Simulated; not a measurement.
Input:

TiS$_{2}$:
```xyz
3
Lattice="3.3148 0.0000 0.0000 -1.6574 2.8707 0.0000 0.0000 0.0000 5.4464" Properties=species:S:1:pos:R:3 pbc="T T T"
Ti     0.0000     0.0000     0.0000
S      0.0000     1.9138     1.4211
S      1.6574     0.9569     4.0253
```

This is the LDA-relaxed structure.

All from LDA in a plane-wave PAW code, unless another level is named. Estimate the electronic character.

metallic (no gap).

Give the formation energy from the elements (no fitted shifts).

-1.40 eV/atom.

What about the density of states at the Fermi level?

0.20 states/eV per atom (mean over ±0.08 eV).

Space group P-3m1 (CdI2 type). Symmetry was held in the LDA relaxation. No spin polarisation was allowed. A crystal of weakly bound layers computed without a dispersion correction: the cell and the soft elastic constants depend strongly on that. The references are the lowest solids computed at this level, not always the standard phases.

Potentials: the later of the program's two PAW sets.
